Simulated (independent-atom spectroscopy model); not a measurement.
Calculated for a thin film: kinematic factor at the mean atomic weight, Rutherford cross section in the laboratory frame with L'Ecuyer screening, area = atoms × cross section. Energy loss, isotope splitting and nuclear resonances are left out, resolution is ideal, and atoms about as light as the ion give no peak. Conditions: 1.5 MeV ⁴He ions, scattering angle 150°.

Q: Which composition gives this spectrum?

| energy (keV) | relative intensity |
| --- | --- |
| 1162 | 7.4 |
| 1241 | 76.6 |
| 1381 | 100.0 |

In this model the signal per atom, relative to the largest, is 0.148 for the peak at 1162, 0.219 for the peak at 1241, 1.00 for the peak at 1381.

A. Ta₂NiSe₅
B. Ta₂Ni₃Se₈
C. Ta₂NiSe₇
D. Ta₂Ni₂Se₇

A: C. Assignments: 1162 Ni, 1241 Se, 1381 Ta. Intensity over signal per atom gives Ni 7.4/0.148 ≈ 50, Se 76.6/0.219 ≈ 350, Ta 100.0/1.00 ≈ 100, in the ratio 1 : 7 : 2.
